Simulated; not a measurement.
# Li3Sb under strains and displacements

Computed with an electronic-structure code, DFT PBE, scalar-relativistic, plane waves, PAW.

Settings: cutoff 420 eV, Γ-centred mesh 8×8×8 on the computed 4-atom cell, Gaussian smearing of 0.02 eV; no spin polarisation.

Reference cell:

```yaml
crystal:
  lattice:
    - [0.00000, 3.27950, 3.27950]
    - [3.27950, 0.00000, 3.27950]
    - [3.27950, 3.27950, 0.00000]
  atoms:
    - { symbol: Li, position: [0.50000, 0.50000, 0.50000] }
    - { symbol: Li, position: [0.25000, 0.25000, 0.25000] }
    - { symbol: Li, position: [0.75000, 0.75000, 0.75000] }
    - { symbol: Sb, position: [0.00000, 0.00000, 0.00000] }
```

Each variant moves atoms of this cell by the vectors given, if any (Å), and then applies a symmetric strain (tensor components, Cartesian axes). The reference cell isn't relaxed at this level. Energies are per atom at zero smearing, counted from the lowest variant. Pressure is positive in compression.

1. strain (xx yy zz yz xz xy, %) 1.17 1.88 1.96 0.46 0.09 -0.09; moves: Li1 (-0.151, -0.189, 0.155); Li2 (0.133, 0.147, -0.089); Li3 (0.242, 0.086, -0.019); Sb4 (-0.223, -0.045, -0.047)
2. strain (xx yy zz yz xz xy, %) -0.29 0.91 -0.88 0.00 0.41 0.00; moves: Li2 (0.000, 0.141, 0.000); Li3 (0.000, -0.141, 0.000)
3. no strain; moves: Li3 (0.024, -0.014, -0.035)
4. strain (xx yy zz yz xz xy, %) 3.98 4.74 5.16 1.00 0.00 0.00; moves: Li1 (0.009, 0.000, 0.000); Li2 (0.001, 0.000, 0.000); Li3 (-0.047, 0.000, 0.000); Sb4 (0.036, 0.000, 0.000)
5. strain (xx yy zz yz xz xy, %) 1.60 1.60 1.60 0.00 0.00 0.00
6. strain (xx yy zz yz xz xy, %) -3.07 -3.07 -3.07 -1.00 1.00 1.00; moves: Li1 (0.056, -0.056, -0.056); Li2 (0.043, -0.043, -0.043); Li3 (0.051, -0.051, -0.051); Sb4 (-0.150, 0.150, 0.150)

```json
{"result": "A", "ΔE (meV/atom)": "13.2", "P (GPa)": "0.23", "largest force (eV/Å)": "0.39", "gap on mesh (eV)": "0.53"}
{"result": "B", "ΔE (meV/atom)": "33.1", "P (GPa)": "-3.42", "largest force (eV/Å)": "0.12", "gap on mesh (eV)": "0.61"}
{"result": "C", "ΔE (meV/atom)": "0.0", "P (GPa)": "-0.12", "largest force (eV/Å)": "0.11", "gap on mesh (eV)": "0.69"}
{"result": "D", "ΔE (meV/atom)": "3.9", "P (GPa)": "-1.52", "largest force (eV/Å)": "0.00", "gap on mesh (eV)": "0.69"}
{"result": "E", "ΔE (meV/atom)": "119.5", "P (GPa)": "0.50", "largest force (eV/Å)": "1.42", "gap on mesh (eV)": "0.51"}
{"result": "F", "ΔE (meV/atom)": "90.9", "P (GPa)": "5.24", "largest force (eV/Å)": "1.91", "gap on mesh (eV)": "0.76"}
```

(1) Which variant gave which result?

Spin-orbit coupling is left out, which matters for the bands of heavy elements.

Results:

(1) A is 2, B is 4, C is 3, D is 5, E is 1, F is 6.

Time and hardware: 6 timed runs behind this (PBE single point; inputs of 4 atoms) took 3.3 to 41 s of wall time each (median 22 s), on one thread (processor not recorded). Launch command: `dft run input.yaml --threads 1 --pin off --max-ram 1331MiB --backend cpu --events-out ev --progress --plain --runs-dir out`. The program was a development build.
